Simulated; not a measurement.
Input and command of a plane-wave DFT calculation:

```yaml
crystal:
  lattice:
    - [3.95794358, 0.0, 0.0]
    - [-1.97897179, 3.427679687, 0.0]
    - [0.0, 0.0, 6.2775944377]
  atoms:
    - { symbol: Si, position: [0.6666666667, 0.3333333333, 0.874607] }
    - { symbol: Si, position: [0.3333333333, 0.6666666667, 0.374607] }
    - { symbol: Ge, position: [0.6666666667, 0.3333333333, 0.500392] }
    - { symbol: Ge, position: [0.3333333333, 0.6666666667, 0.000392] }
basis:
  ecutwfc: 300.0
kpoints:
  mp_grid: { grid: [12, 12, 6] }
hamiltonian:
  xc: pbe
scf:
  occupations: { method: gaussian, width: 0.05 }
output:
  forces: true
  stress: true
  eigenvalues: true
```

```bash
dft run input.yaml --threads 1 --pin off --max-ram 2560MiB --backend cpu --events-out ev --progress --plain --runs-dir out
```

Processor: Intel(R) Xeon(R) Processor @ 2.70GHz, 1 thread, on a host shared with other jobs.

Question: How long does it run, and how much memory does it take?

Answer: About 7.3 s on 1 thread of Intel(R) Xeon(R) Processor @ 2.70GHz, on a shared host, peak memory 0.4 GiB. It solves 22 bands at 76 k points (the mesh reduced by the symmetry that the task leaves, which can be less than the crystal's) with about 989 plane waves, in 7 SCF iterations.
